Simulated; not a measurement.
## Is this InAs3 stable against decomposition?

Method: DFT PBE, scalar-relativistic, plane waves, PAW. All cells share a 420 eV cutoff and Γ-centred k meshes spaced at most about 0.3 Å⁻¹ (about 0.25 or finer for metals, 2π included). No spin polarisation.

Formation energies are uncorrected and refer to the elements' standard structures at the same level.

These are static total energies at zero pressure. The reference form of As is held partly by dispersion forces, which this level lacks.

The competitors are the elements and 2 reference phases of this chemical system (from databases or known types: In3As, InAs), relaxed at the same level; other known phases may be missing.

The candidate was reached from: YbPd3 type (Pm-3m).

```cif
data_structure
_symmetry_space_group_name_H-M 'P 1'
_symmetry_Int_Tables_number 1
_cell_length_a 4.3981
_cell_length_b 4.3981
_cell_length_c 4.3981
_cell_angle_alpha 90.000
_cell_angle_beta 90.000
_cell_angle_gamma 90.000
_cell_volume 85.07
loop_
_atom_site_label
_atom_site_type_symbol
_atom_site_fract_x
_atom_site_fract_y
_atom_site_fract_z
_atom_site_occupancy
In1 In 0.00000 0.00000 0.00000 1
As1 As 0.00000 0.50000 0.50000 1
As2 As 0.50000 0.00000 0.50000 1
As3 As 0.50000 0.50000 0.00000 1
```

Question: Into what would it decompose?

Answer: Its formation energy is 0.355 eV/atom. The lowest competing mixture at this composition is this:

```tsv
phase	space group	source	share of atoms	ΔE_f (eV/atom)
As	-	element	0.5000	-0.0005
InAs	F-43m (No. 216)	Materials Project	0.5000	-0.244
```

The lowest database cell of As (-0.0005) lies slightly below the reference, hence the non-zero entry.

The mixture lies at -0.122 eV/atom, and the candidate lies 0.48 eV/atom above it. The candidate matches no cell in the subsets of the Crystallography Open Database and the Materials Project at hand. The margin is far too high for a likely synthesis. It has the Cu3Au (L1_2) type.
